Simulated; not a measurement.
PaHg in the CsCl-type structure

The computed numbers are results of PBE+U (U_eff = 2 eV on Pa 5f), scalar-relativistic (collinear spin) in a plane-wave PAW code at 420 eV, Γ-centred 8×8×8 mesh, 0.05 eV Gaussian smearing. The datasets are the program's generated set soft_2.

```
Pa Hg
1.0
     3.79485    0.00000    0.00000
     0.00000    3.79485    0.00000
     0.00000    0.00000    3.79485
Pa Hg
1 1
Direct
  0.00000 0.00000 0.00000
  0.50000 0.50000 0.50000
```

This is a trial structure made by placing the elements on a prototype's sites, so it needn't be the stable form.

Magnetic state: ferromagnetic, site spin moments Pa 1.05 μB.

The pressure at this geometry is -0.8 GPa.

Question: Which orbitals carry the states at the Fermi level, and how many states are there?

Answer: Within 0.1 eV of it: Pa 6d 63 %, Pa 5f 30 % (shares among the projected shells; no valence p shell of Pa is among them). The density of states at the Fermi level is about 2.2 states/eV per cell, averaged over 0.3 eV.

Density of states (tetrahedra, averaged over 0.5 eV; states/eV per cell of 2 atoms; energy in eV from the Fermi level; projections on Löwdin-orthogonalised atomic orbitals, summed over sites):

```tsv
E	total	Pa 5f up	Pa 5f down	Pa 6d up	Pa 6d down	Hg 6s
-5.60	0.6	0.0	0.0	0.1	0.0	0.3
-5.10	1.9	0.0	0.0	0.3	0.3	0.9
-4.60	0.7	0.0	0.0	0.1	0.2	0.3
-4.10	0.1	0.0	0.0	0.0	0.0	0.0
-3.60	0.0	0.0	0.0	0.0	0.0	0.0
-3.10	0.1	0.0	0.0	0.0	0.0	0.0
-2.60	0.3	0.0	0.0	0.1	0.1	0.0
-2.10	1.1	0.1	0.0	0.4	0.2	0.0
-1.60	2.4	0.8	0.1	0.5	0.5	0.0
-1.10	2.4	1.0	0.1	0.5	0.4	0.1
-0.60	1.9	0.2	0.1	1.0	0.4	0.0
-0.10	2.3	0.3	0.2	0.5	1.0	0.0
0.40	4.7	2.0	0.6	0.8	0.8	0.1
0.90	8.5	4.9	2.3	0.3	0.7	0.0
1.40	11.1	3.5	6.4	0.5	0.4	0.0
1.90	4.1	0.6	2.2	0.7	0.3	0.0
```

With a Hubbard U or exact exchange the result depends on the state in which the open shell ends, and a lower one can't be excluded. These numbers lack spin–orbit coupling. The order of the orbitals lowers the symmetry, along an axis that is one of several equivalent ones. Site moments are of spin, integrated over atomic spheres. The moments were started parallel, and the real magnetic order may be another.

Time and hardware: of two timed runs behind this (inputs of 2 atoms), the shorter needed 14 s of wall time and the longer 33 s, on 2 threads (processor not recorded). For example: PBE+U single point, 14 s. The program was a development build.
